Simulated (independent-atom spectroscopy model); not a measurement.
# Angle-resolved photoemission from 0.92 nm WS₂ on SiC

Model calculation of the angle-resolved photoelectron peak ratio of a uniform film on a substrate, with effective attenuation lengths from TPP-2M inelastic mean free paths (nominal band gaps) corrected for elastic scattering by the single-scattering albedo, Dirac-Hartree-Slater cross sections, magic-angle geometry in the dipole approximation. Angles are from the surface normal. Film WS₂ (6.63 g/cm³) on SiC (3.21 g/cm³), photon energy 1486.7 eV, peaks W 4d5/2 (film) and C 1s (substrate).

Attenuation lengths: 1.90 nm for the film peak in the film, 1.85 nm for the substrate peak in the film and 2.32 nm in the substrate.

The ratio is R = R∞·[1 − exp(−d/(L_f cos θ))]/exp(−d/(L_s cos θ)), with L_f and L_s the first two lengths and R∞ = 2.658 the ratio of the bulk signals, which holds the third.

```tsv
emission angle (°)	film/substrate ratio
0	1.68
10	1.71
20	1.82
30	2.02
40	2.39
45	2.67
50	3.05
55	3.61
```
